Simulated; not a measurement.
K₃IO (anti-perovskite, Pm-3m) at seven volumes, DFT-PBE with PAW potentials, scaled uniformly. One row is withheld.

```tsv
V (Å³/atom)	P (GPa)	gap on the k-mesh (eV)
28.269	2.17	1.24
29.200	1.33	1.16
30.132	0.61	1.10
31.064	0.01	1.04
31.996	-0.51	0.98
32.928	-0.94	0.93
33.860	?	?
```

**Question.** Fit the shown pressures and predict the withheld one.

**Answer.** P = (3/2)B₀(x^(7/2) − x^(5/2))[1 + (3/4)(B′ − 4)(x − 1)] with x = (V₀/V)^(2/3). Least squares on the six rows gives V₀ = 31.076 Å³/atom, B₀ = 18.5 GPa, B′ = 4.50. At V = 33.860, x = 0.9444 and P = -1.31 GPa. The run itself gave -1.30 GPa.

**Question.** Do the same for the gap.

**Answer.** A parabola in y = ln(V/V₀) gives E_g = 1.04 + (-1.9)y + (2)y² eV; the coefficients are rounded here, and before rounding they give 0.88 eV at y = 0.0858. The run gave 0.88 eV.

The workflow started from an entry of the Crystallography Open Database (COD). Whether it is the stable phase at ambient conditions was not checked. Symmetry was held in the PBE relaxation; whether a distortion lowers the energy is not shown. Spin–orbit coupling is left out wherever it is not named.

Potentials: the later of the program's two PAW sets.
